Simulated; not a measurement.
RbHS in space group P2_1/m (No. 11; Rb on 2e, H on 2e, S on 2e) at seven volumes, PBEsol in a plane-wave PAW code, shape and atoms relaxed at each. One row is withheld.

```tsv
V (Å³/atom)	P (GPa)	gap on the k-mesh (eV)
23.198	1.55	3.21
23.963	0.96	3.15
24.728	?	?
25.492	0.00	3.04
26.257	-0.37	2.99
27.022	-0.68	2.94
27.787	-0.94	2.90
```

Question: Fit the shown pressures and predict the withheld one.

Answer: Third-order Birch–Murnaghan: P = (3/2)B₀(x^(7/2) − x^(5/2))[1 + (3/4)(B′ − 4)(x − 1)] with x = (V₀/V)^(2/3). Least squares on the six rows gives V₀ = 25.498 Å³/atom, B₀ = 13.31 GPa, B′ = 4.48. At V = 24.728, x = 1.0207 and P = 0.44 GPa. The run itself gave 0.46 GPa.

Question: Do the same for the gap.

Answer: A parabola in y = ln(V/V₀) gives E_g = 3.04 + (-1.7)y + (1)y² eV; at y = -0.0307 that is 3.09 eV. The run gave 3.10 eV.

The workflow started from a Materials Project entry (that database holds measured and hypothetical structures alike); the Crystallography Open Database copy checked does not list it. Whether it is the stable phase at ambient conditions was not checked. The cell was relaxed with PBEsol under the symmetry of its start; whether a distortion lowers the energy is not shown. Scalar-relativistic: spin–orbit coupling is off unless named, which matters more the heavier the elements.

Potentials: the later of the program's two PAW sets.
